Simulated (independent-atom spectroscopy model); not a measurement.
Angle-resolved photoemission from 0.48 nm ZnSe on Al₂O₃

Simulated: angle-resolved photoelectron peak ratio of a uniform film on a substrate, with effective attenuation lengths from TPP-2M inelastic mean free paths (nominal band gaps) corrected for elastic scattering by the single-scattering albedo, Dirac-Hartree-Slater cross sections, magic-angle geometry in the dipole approximation. Angles are from the surface normal. Film ZnSe (5 g/cm³) on Al₂O₃ (3.95 g/cm³), photon energy 1486.7 eV, peaks Zn 2p3/2 (film) and O 1s (substrate).

Attenuation lengths: 0.897 nm for the film peak in the film, 1.58 nm for the substrate peak in the film and 2.06 nm in the substrate.

The ratio is R = R∞·[1 − exp(−d/(L_f cos θ))]/exp(−d/(L_s cos θ)), with L_f and L_s the first two lengths and R∞ = 0.8442 the ratio of the bulk signals, which holds the third.

```
emission angle (°)  film/substrate ratio
                 0                 0.474
                10                 0.482
                20                 0.506
                30                 0.552
                40                 0.630
                45                 0.688
                50                 0.765
                55                 0.869
```
